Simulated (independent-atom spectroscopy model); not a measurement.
Line intensities are computed for a thin foil, without absorption or detector efficiency. Only a fixed set of main lines is modelled (Kα, Kβ; from Sc Lℓ, Lη, Lα, Lβ1-4,6,15, Lγ1-3; from Gd Mα and Mβ, which are rough), and Siegbahn partners within 80 eV are merged at their weighted mean. Lines under 0.5 % are left out. Conditions: 60 keV beam, spectrum up to 20 keV.

Task: Every element of the compound shows at least one peak. Which elements are present, and in what ratio?

```
energy (keV)  relative intensity
       0.183                34.8
       0.277                22.4
       0.743                 7.4
       0.760                 1.9
       0.851               100.0
       0.868                27.5
       0.940                 5.3
       1.522                87.1
       1.570                22.5
       6.545                 1.8
       7.411                39.8
       7.472                80.4
       8.265                10.9
       8.313                 3.1
       8.402                16.1
       8.537                 4.1
       8.757                 6.8
       9.780                 2.9
      10.121                 1.8
```

In this model the signal per atom, relative to the largest, is 0.200 for the peak at 0.183, 0.257 for the peak at 0.277, 0.574 for the peak at 0.851, 1.00 for the peak at 1.522.

Result: YbNi₂B₂C. Assignments: 0.183 B Kα1,2, 0.277 C Kα1,2, 0.743 Ni Lℓ, 0.760 Ni Lη, 0.851 Ni Lα1,2, 0.868 Ni Lβ1, 0.940 Ni Lβ3,4, 1.522 Yb Mα1,2, 1.570 Yb Mβ, 6.545 Yb Lℓ, 7.411 Yb Lα1,2, 7.472 Ni Kα1,2, 8.265 Ni Kβ1,3, 8.313 Yb Lβ4, 8.402 Yb Lβ1, 8.537 Yb Lβ3, 8.757 Yb Lβ2,15, 9.780 Yb Lγ1, 10.121 Yb Lγ2,3. Intensity over signal per atom gives B 34.8/0.200 ≈ 170, C 22.4/0.257 ≈ 87, Ni 100.0/0.574 ≈ 170, Yb 87.1/1.00 ≈ 87, in the ratio 2 : 1 : 2 : 1.
